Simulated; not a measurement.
GaAs:
```cif
data_AsGa
_chemical_formula_sum 'Ga1 As1'
_space_group_name_H-M_alt 'P 1'
_space_group_IT_number 1
_cell_length_a 3.96168
_cell_length_b 3.96168
_cell_length_c 3.96168
_cell_angle_alpha 60.000
_cell_angle_beta 60.000
_cell_angle_gamma 60.000
loop_
_space_group_symop_operation_xyz
  'x, y, z'
loop_
_atom_site_label
_atom_site_type_symbol
_atom_site_fract_x
_atom_site_fract_y
_atom_site_fract_z
_atom_site_occupancy
Ga1 Ga 0.00000 0.00000 0.00000 1
As1 As 0.75000 0.75000 0.75000 1
```

This is the LDA-relaxed structure.

All from the unnamed program at the LDA level (PAW), unless another level is named. Give the hole effective mass, band 3 of 3 at the edge.

0.028 along [100], 0.026 along [110], 0.026 along [111] (mₑ).

Next, the hole effective mass, band 2 of 3 at the edge?

0.33 along [100], 0.33 along [110], 0.78 along [111] (mₑ).

Give the band gap.

0.49 eV (direct).

What about the valence-band maximum?

at Γ.

Space group F-43m (zinc blende). The LDA relaxation kept the symmetry of its start. Spin–orbit coupling is left out wherever it is not named.

Potentials: the earlier of the program's two PAW sets. The files were generated under PBE; for other functionals the program regenerates the frozen cores, and for LDA and PBEsol the local potential too.
